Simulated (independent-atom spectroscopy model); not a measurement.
Model calculation of the angle-resolved photoelectron peak ratio of a uniform film on a substrate, with effective attenuation lengths from TPP-2M inelastic mean free paths (nominal band gaps) corrected for elastic scattering by the single-scattering albedo, Dirac-Hartree-Slater cross sections, magic-angle geometry in the dipole approximation. Angles are from the surface normal. Film V (5.79 g/cm³) on Si (2.33 g/cm³), photon energy 9251.7 eV, peaks V 1s (film) and Si 1s (substrate).

Attenuation lengths: 5.01 nm for the film peak in the film, 9.08 nm for the substrate peak in the film and 12.1 nm in the substrate.

Q: The model is R = R∞·[1 − exp(−d/(L_f cos θ))]/exp(−d/(L_s cos θ)), with L_f and L_s the lengths of the film and substrate peaks in the film, and R∞ = 3.567 the ratio of the two bulk signals. How thick is the film?

```csv
emission angle (°),film/substrate ratio
0,0.272
10,0.276
20,0.289
30,0.314
40,0.355
45,0.385
50,0.424
55,0.476
```

A: d = 0.38 nm. At normal emission 1 − exp(−d/L_f) = 0.0731 and exp(−d/L_s) = 0.959, which gives R ≈ 0.272.
